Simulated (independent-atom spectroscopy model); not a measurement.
FeCuSO: microprobe k-ratios

Material: FeCuSO, density 4.404 g/cm³ (from a cell in the Crystallography Open Database). k-ratios are calculated against notional pure-element standards by Monte Carlo with 8000 tracks; absorption is included, secondary fluorescence is not, and H to Be give no line. Absorption of lines under 1 keV comes from tables that are poor there, so their k-ratios are uncertain by tens of per cent; lines near an edge of the matrix are ill-defined too.

Beam 20 keV at normal incidence, take-off angle 40°.

| line | mass share (%) | k-ratio | k / mass fraction | escaping fraction | mean depth (nm) |
| --- | --- | --- | --- | --- | --- |
| Fe Kα | 33.4 | 0.318 | 0.95 | 0.97 | 530 |
| Cu Kα | 37.9 | 0.345 | 0.91 | 0.96 | 480 |
| S Kα | 19.2 | 0.152 | 0.79 | 0.66 | 640 |
| O Kα | 9.6 | 0.0401 | 0.42 | 0.19 | 700 |

Run: 1.0 s of CPU time on 1 thread of Intel(R) Xeon(R) Processor @ 2.60GHz (shared host), peak memory 0.87 GiB. The time includes the standards where they had not yet been cached.
